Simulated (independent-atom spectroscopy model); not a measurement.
Model calculation of the angle-resolved photoelectron peak ratio of a uniform film on a substrate, with effective attenuation lengths from TPP-2M inelastic mean free paths (nominal band gaps) corrected for elastic scattering by the single-scattering albedo, Dirac-Hartree-Slater cross sections, magic-angle geometry in the dipole approximation. Angles are from the surface normal. Film SiO₂ (2.02 g/cm³) on Al₂O₃ (3.95 g/cm³), photon energy 1486.7 eV, peaks Si 2s (film) and Al 2s (substrate).

Attenuation lengths: 3.55 nm for the film peak in the film, 3.62 nm for the substrate peak in the film and 2.81 nm in the substrate.

**Question.** The model is R = R∞·[1 − exp(−d/(L_f cos θ))]/exp(−d/(L_s cos θ)), with L_f and L_s the lengths of the film and substrate peaks in the film, and R∞ = 0.6934 the ratio of the two bulk signals. How thick is the film?

| emission angle (°) | film/substrate ratio |
| --- | --- |
| 0 | 0.589 |
| 10 | 0.601 |
| 20 | 0.640 |
| 30 | 0.716 |
| 40 | 0.852 |
| 45 | 0.957 |
| 50 | 1.11 |
| 55 | 1.32 |

**Answer.** d = 2.2 nm. At normal emission 1 − exp(−d/L_f) = 0.462 and exp(−d/L_s) = 0.544, which gives R ≈ 0.589.
